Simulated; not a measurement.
Data sheet: YbBrO (DFT)

YbBrO:
```
YbBrO
1.0
    3.78696     0.00000     0.00000
    0.00000     3.78696     0.00000
    0.00000     0.00000     9.41595
Br Yb O
2 2 2
Direct
  0.00000   0.50000   0.69933
  0.50000   0.00000   0.30067
  0.00000   0.50000   0.12352
  0.50000   0.00000   0.87648
  0.00000   0.00000   0.00000
  0.50000   0.50000   0.00000
```
The run is spin-polarised; directions of the spins, atom by atom: 0 0 ↑ ↑ 0 0.

Space group P4/nmm (No. 129); conventional cell a = b = 3.7870 Å, c = 9.4160 Å, α = β = γ = 90.00°.

Method: plane-wave PAW PBE. Structure relaxed to zero pressure with the same functional. Other levels are named where they apply.

### Cell and energy

```yaml
volume_per_atom: 22.51 Å³
density: 6.61 g/cm³
Formation energy from the elements (no fitted shifts): -2.37 eV/atom
```

### Electronic structure

```yaml
electronic_character: metallic (no gap)
Density of states at the Fermi level: 1.5 states/eV per atom (mean over ±0.08 eV)
```

### Magnetism

```yaml
magnetic_order: ferromagnetic
net_moment: 0.33 μB per atom
```

The workflow started from an entry of the Crystallography Open Database (COD). Its standing as an ambient phase is unchecked. The PBE relaxation kept the symmetry of its start; whether a distortion lowers the energy is not shown. Magnetic state: ferromagnetic, chosen from 3 collinear starts compared on coarse meshes (ties went to the first, and starts can fall back to one state), not a proven ground state. Caveat: open 4f shells can settle in a state that is not the lowest. No Hubbard U is applied. A crystal of weakly bound layers computed without a dispersion correction: the cell and the soft elastic constants depend strongly on that. The compound may be a true metal, but semilocal functionals without U, or a wrong spin order, can also close a gap. The references are the lowest solids computed at this level, not always the standard phases (solids in place of the gases). Spin–orbit coupling is left out wherever it is not named.

Potentials: the later of the program's two PAW sets.
